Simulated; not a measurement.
GaSb and its competing phases

The calculation used an electronic-structure code, DFT PBE, scalar-relativistic, plane waves, PAW. Settings: cutoff 420 eV, Γ-centred meshes spaced at most about 0.3 Å⁻¹, and about 0.25 Å⁻¹ or finer for metals (2π included), Gaussian smearing. No spin polarisation.

Formation energies are uncorrected and refer to the elements' standard structures at the same level.

All energies are static (0 K, no zero-point motion). These runs have no spin–orbit coupling, which can matter for Sb.

The competitors are the elements and 3 reference phases of this chemical system (from databases or known types: Ga3Sb, GaSb, GaSb3), relaxed at the same level; other known phases may be missing.

The candidate was reached from: random cell.

```
Ga Sb
1.0
     2.05288   -2.17644    0.00000
     2.05288    2.17644    0.00000
     0.00000    0.00000    5.84705
Ga Sb
1 1
Direct
  0.50000 0.50000 0.00000
  0.50000 0.50000 0.50000
```

Question: Is it stable, and against what?

Answer: Not the lowest form: another structure of the same formula lies lower. Its formation energy is 0.143 eV/atom. The lowest competing phase at this composition is this:

| phase | space group | source | share of atoms | ΔE_f (eV/atom) |
| --- | --- | --- | --- | --- |
| GaSb | F-43m (No. 216) | COD | 1.0000 | -0.166 |

The candidate lies 0.31 eV/atom above this phase. The candidate matches no cell in the subsets of the Crystallography Open Database and the Materials Project at hand. A phase this far over the hull is unlikely to be made. It holds Sb–Sb nets (shortest 2.99 Å).
